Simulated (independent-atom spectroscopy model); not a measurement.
X-ray reflectivity of NbN / Al₂O₃

Calculated: specular X-ray reflectivity by Parratt recursion with Névot-Croce roughness and Henke factors; no beam divergence or background; θ is the grazing angle of incidence, not 2θ. Photon energy 17479.3 eV; layers from the top.

```csv
layer,density (g/cm³),thickness (nm),roughness of its top (nm)
NbN,8.33,2.27,0.37
Al₂O₃,3.95,substrate,0.47
```

```csv
θ (°),log₁₀ R
0.1,-0.01
0.15,-0.67
0.2,-1.23
0.25,-1.56
0.3,-1.83
0.35,-2.08
0.4,-2.30
0.45,-2.53
0.5,-2.76
0.55,-2.99
0.6,-3.23
0.65,-3.49
0.7,-3.76
0.75,-4.05
0.8,-4.34
0.85,-4.60
0.9,-4.80
0.95,-4.92
1,-4.97
1.05,-5.01
1.1,-5.06
1.15,-5.12
1.2,-5.20
1.25,-5.30
1.3,-5.42
1.35,-5.56
1.4,-5.72
1.45,-5.89
1.5,-6.07
1.55,-6.27
1.6,-6.46
1.65,-6.66
1.7,-6.84
1.75,-7.01
1.8,-7.16
1.85,-7.30
1.9,-7.42
1.95,-7.55
2,-7.67
2.05,-7.80
```

The reflectivity stays below one half from 0.15° on. Away from its ends the grid shows no minima deeper than 0.02 in log₁₀ R, and log₁₀ R is -7.8 at 2.05°.
